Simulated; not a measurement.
Given:

VSi2:
```
VSi2
1.0
    4.52905     0.00000     0.00000
   -2.26453     3.92228     0.00000
    0.00000     0.00000     6.33057
V Si
3 6
Direct
  0.50000   0.00000   0.00000
  0.50000   0.50000   0.33333
  0.00000   0.50000   0.66667
  0.16286   0.32571   0.00000
  0.83714   0.16286   0.33333
  0.67429   0.83714   0.66667
  0.83714   0.67429   0.00000
  0.16286   0.83714   0.33333
  0.32571   0.16286   0.66667
```
The run is spin-polarised, in the one order tried: ferromagnetic.

This is the r²SCAN-relaxed structure.

### Question
All from r²SCAN in a plane-wave PAW code, unless another level is named. Give the Bader charges.

### Answer
V +0.89, Si -0.45 e.

Space group P6_222. The r²SCAN relaxation kept the symmetry of its start. Spin order of the final state: ferromagnetic, the only order run, not a proven ground state. Other orbital occupations within this spin state were not tried.

Potentials: the later of the program's two PAW sets.
